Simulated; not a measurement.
A starting guess for SiC:

```xyz
2
Lattice="0.0000 2.0250 2.0250 2.0250 0.0000 2.0250 2.0250 2.0250 0.0000" Properties=species:S:1:pos:R:3 pbc="T T T"
Si     0.0000     0.0000     0.0000
C      2.0250     2.0250     2.0250
```

Question: What pressure does r²SCAN (plane waves, PAW) find here?

Answer: -4.5 GPa.

Question: Cell and atoms are relaxed under the start's symmetry. What changes?

Answer: The volume shrinks by 1.6 % and the energy changes by -2 meV/atom; space group Fm-3m. Structure at the end of this first relaxation, on a 10×10×10 k-mesh:
```xyz
2
Lattice="0.0000 2.0140 2.0140 2.0140 0.0000 2.0140 2.0140 2.0140 0.0000" Properties=species:S:1:pos:R:3 pbc="T T T"
Si     0.0000     0.0000     0.0000
C      2.0140     2.0140     2.0140
```

This is the rocksalt structure, a known high-pressure phase of SiC, computed here at zero pressure and temperature. The cell was relaxed with r²SCAN under the symmetry of its start; whether a distortion lowers the energy is not shown. Its formation energy is positive at this level, so at zero pressure this phase is metastable at best.

Potentials: the earlier of the program's two PAW sets. The files were generated under PBE; for other functionals the program regenerates the frozen cores, and for LDA and PBEsol the local potential too.
